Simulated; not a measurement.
In the unnamed program at the r²SCAN level (PAW), ZrO2 in the tetragonal phase (P4_2/nmc; Zr on 2a, O on 4d) relaxes to a = 3.601 Å, c = 5.230 Å. Against the elements it lies at -356 kJ/mol-atom, with no fitted shifts.

It is gapped at this level: 4.60 eV (indirect). The valence maximum lies on the M–Γ line, 54 % of the way from M and the conduction minimum at Γ. The screened hybrid HSE06 puts the gap at 5.72 eV. Gap from r²SCAN with spin–orbit coupling: 4.60 eV. The electron mass is 0.63, 0.63, 2.2 mₑ (principal values). The hole mass is 0.71, 2.1, 9.9 mₑ (principal values).

The bulk modulus is 179 GPa. Bader charges are Zr +2.70, O -1.35 e.

This is a known high-temperature phase of the composition, computed here at zero pressure and temperature. The r²SCAN relaxation kept the symmetry of its start; its stability against distortions is not shown here. The run is not spin-polarised. The references are the lowest solids computed at this level, not always the standard phases (solids in place of the gases). Spin–orbit coupling is left out wherever it is not named.

Potentials: the earlier of the program's two PAW sets. The files were generated under PBE; for other functionals the program regenerates the frozen cores, and for LDA and PBEsol the local potential too.
